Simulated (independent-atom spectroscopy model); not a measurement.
Ba₄LaTiNb₃O₁₅: ion backscattering

Material: Ba₄LaTiNb₃O₁₅, density 6.015 g/cm³ (from a DFT-relaxed cell). Simulated ion backscattering from a thin film (Rutherford cross sections with L'Ecuyer screening, mean atomic weights, no energy loss or resonances); ideal resolution, and atoms about as light as the ion give no peak.

Conditions: 2 MeV ⁷Li ions, scattering angle 165°.

```
energy (keV)  assignment  relative intensity  kinematic factor  cross section (b/sr)
         314           O                 5.2            0.1570                 0.127
        1119          Ti                 3.8            0.5596                  1.39
        1485          Nb                40.2            0.7427                  4.96
        1636          Ba               100.0            0.8179                  9.26
        1639          La                25.9            0.8197                  9.59
```

Q: How do the shares of the listed intensity compare with the atomic fractions?

A: Ba: 57.1 % of the intensity, 16.7 % of the atoms; Nb: 23.0 % of the intensity, 12.5 % of the atoms; La: 14.8 % of the intensity, 4.2 % of the atoms; O: 2.9 % of the intensity, 62.5 % of the atoms; Ti: 2.1 % of the intensity, 4.2 % of the atoms. The Rutherford cross section grows roughly as Z².
